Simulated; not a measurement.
MgO (rock salt, space group No. 225), DFT-PBEsol with PAW potentials: ε∞ = 3.24, cell volume 18.72 Å³. Infrared-active transverse modes:

```
ω_TO (cm⁻¹)  oscillator strength S_xx (e²/amu)
-----------  ---------------------------------
387.2                                   0.4065
```

Task: Compute the static dielectric constant.

Result: Each mode adds (4.921e7/V) S/ω²: 7.13. So ε0 = 10.4.

Task: What LO frequency does the Lyddane–Sachs–Teller relation give?

Result: ω_LO = ω_TO √(ε0/ε∞) = 692 cm⁻¹.

Space group Fm-3m (rock salt). The PBEsol relaxation kept the symmetry of its start; phonons on a q-mesh show no instability. The volume moved by -16 % from the start of the relaxation.

Potentials: the earlier of the program's two PAW sets. The files were generated under PBE; for other functionals the program regenerates the frozen cores, and for LDA and PBEsol the local potential too.
